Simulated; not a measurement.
**A change and its effect: ThGe (Fm-3m)**

```xyz
2
Lattice="0.0000 3.0230 3.0230 3.0230 0.0000 3.0230 3.0230 3.0230 0.0000" Properties=species:S:1:pos:R:3 pbc="T T T"
Th    3.0230    3.0230    3.0230
Ge    0.0000    0.0000    0.0000
```

Conventional cell: a = 6.046 Å, b = 6.046 Å, c = 6.046 Å, α = 90.00°, β = 90.00°, γ = 90.00°. Around Th (atom 1) lie 6 Ge at 3.02 Å. Ge (atom 2) is surrounded by 6 Th at 3.02 Å.

Computed, not measured; unless marked otherwise by LDA, PAW on the program's default frozen-core files (fitted under PBE), scalar-relativistic. k mesh 14×14×14, strains of ±0.005, Fermi-Dirac smearing of 0.050 eV, cutoff 420 eV. The lattice is the database's; the atoms were relaxed by PAW.

With these settings the run gives C11 = 202.1, C44 = 26.9 GPa and B_V = 84.6 GPa (relaxed ions).

Q: The run is repeated in the same cell with kpoints.mp_grid.grid from [14, 14, 14] to [9, 9, 9]. What moves, and by how much?

A: C11: -0.25 %; C44: +3.37 %; B_V: +0.18 %. These settings are too loose or unsuited for a converged value.

Limits of these numbers: frozen-core PAW files fitted under PBE, their cores solved anew for the functional of the run; responses of metals move with mesh and smearing; no spin-orbit coupling on heavy atoms.

Of two timed runs behind this (inputs of 2 atoms), the shorter needed 26 s of wall time and the longer 91 s, on one thread of Arm Neoverse V1. For example: LDA elastic-constant run, 91 s. Launch command: `dft run input.yaml --threads 1 --pin off --max-ram 2560MiB --backend cpu --events-out ev --progress --plain --runs-dir out`. The hosts were shared with other jobs. The program was a development build.
